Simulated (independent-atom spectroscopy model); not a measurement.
Cs₂KLaF₆: electron backscattering and penetration

Material: Cs₂KLaF₆, density 3.856 g/cm³ (from a DFT-relaxed cell). Monte Carlo simulation with 6000 electron tracks, free-atom Dirac elastic cross sections and the Joy-Luo stopping power; no straggling, secondaries or channelling.

Beam tilt 30° from the normal.

| beam (keV) | backscatter coefficient | mean exit energy / beam energy | depth holding 99 % of tracks (nm) | median deposition depth (nm) | radius holding 90 % of exits (nm) |
| --- | --- | --- | --- | --- | --- |
| 2 | 0.36 | 0.70 | 72 | 20 | 35 |
| 3 | 0.36 | 0.70 | 130 | 36 | 69 |
| 30 | 0.41 | 0.73 | 4700 | 1300 | 2600 |

Run: 1.0 s of CPU time on 1 thread of Intel(R) Xeon(R) Processor @ 2.60GHz (shared host), peak memory 0.87 GiB.
